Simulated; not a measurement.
**Question.** Al4C3 in space group R-3m (No. 166; Al on 6c, Al on 6c, C on 6c, C on 3a) is relaxed with the unnamed program at the PBEsol level (PAW). What lattice parameters of the conventional cell result?

**Answer.** a = 3.338 Å, c = 24.979 Å.

**Question.** Give the free coordinates with the occupied sites.

**Answer.** In one choice of origin and axes:

```csv
atom,site,symmetry,x,y,z
Al,6c,3m,0.0000,0.0000,0.1299
Al,6c,3m,0.0000,0.0000,0.2935
C,6c,3m,0.0000,0.0000,0.2167
C,3a,-3m,0.0000,0.0000,0.0000
```

**Question.** Is it a metal or does it have a gap at this level?

**Answer.** A gap of 1.25 eV, indirect.

The first step of the workflow began from a Materials Project structure, measured or hypothetical; the Crystallography Open Database files this formula in space group No. 166, but the cells were not matched. Its standing as an ambient phase is unchecked. Symmetry was held in the PBEsol relaxation; its stability against distortions is not shown here.

Potentials: the later of the program's two PAW sets.
